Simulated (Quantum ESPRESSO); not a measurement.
SnSe (Cmcm) under strain

```yaml
crystal:
  lattice:
    - [2.13533, -6.02403, 0.00000]
    - [2.13533, 6.02403, 0.00000]
    - [0.00000, 0.00000, 4.25994]
  atoms:
    - { symbol: Sn, position: [0.12871, 0.87129, 0.25000] }
    - { symbol: Sn, position: [0.87129, 0.12871, 0.75000] }
    - { symbol: Se, position: [0.35327, 0.64673, 0.25000] }
    - { symbol: Se, position: [0.64673, 0.35327, 0.75000] }
```
Geometry: a computed entry of the Materials Project; it was not checked against measured cells. It is SnSe in Cmcm; whether this form has been observed was not checked. Stability against distortions was not tested. Forces on the atoms reach 0.19 eV/Å at this level.

The last row's change in full: strained by +2 % along the third axis of the standard frame and by -1 % across it, fractional positions kept; the other rows go along the same path.

Method: field gradients by PBE PAW (JTH datasets; density from pw.x of a modified build of Quantum ESPRESSO, gradients reconstructed from it by a script), 20 Ha, k-mesh 6×6×5 through Γ. Values are those of the named site's first atom. Cores are frozen. Sn, Se had no test against all-electron runs. Spin–orbit coupling is left out, a limit on Sn. The structure is static (0 K, no zero-point motion).

Unchanged cell: Vzz Sn (a.u.) = -1.300.

Task: How do these values move along the path (axial strain (%): -1, +1, +2)?

Result: 
| axial strain (%) | Vzz Sn (a.u.) |
|---|---|
| -1 | -1.188 |
| 0 | -1.300 |
| +1 | -1.416 |
| +2 | -1.535 |
